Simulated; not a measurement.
**Question.** CaTiO$_{3}$ (cubic perovskite, Pm-3m) is relaxed with plane-wave PAW LDA. What lattice parameters of the conventional cell result?

**Answer.** a = 3.804 Å.

**Question.** Is it a metal or does it have a gap at this level?

**Answer.** A gap of 1.88 eV, indirect.

The workflow started from a Materials Project entry (that database holds measured and hypothetical structures alike); the Crystallography Open Database files this formula in space group No. 221, but the cells were not matched. Its standing as an ambient phase is unchecked. The LDA relaxation kept the symmetry of its start. At this level the phase is dynamically unstable (imaginary phonons). The run is not spin-polarised.

Potentials: the later of the program's two PAW sets.
